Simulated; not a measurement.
Al₂Pt:
Space group Fm-3m (No. 225); a = b = c = 5.897 Å, α = β = γ = 90.00°

```tsv
atom	site	symmetry	x	y	z
Pt	4a	m-3m	0.0000	0.0000	0.0000
Al	8c	-43m	0.2500	0.2500	0.2500
```
(The calculation used a cell of 3 atoms; values per cell refer to that cell.)

Relaxed with PBEsol.

Task: Decompose the optical modes at the zone centre into irreducible representations, and say which are infrared and Raman allowed.

Result: Point group m-3m: Γ_opt = T1u + T2g. Infrared: T1u. Raman: T2g.

Task: Assign frequencies (DFPT, the unnamed program at the PBEsol level (PAW)).

Result: T1u 238, T2g 296 cm⁻¹.

The cell was relaxed with PBEsol under the symmetry of its start; of distortions, only those at the zone centre were tested. No spin polarisation was allowed. As this level gives no gap, phonon frequencies hold no LO–TO term and depend on the k-mesh and smearing (Fermi–Dirac, 0.1 eV here). Scalar-relativistic: spin–orbit coupling is off unless named, which matters more the heavier the elements.

Potentials: the later of the program's two PAW sets.
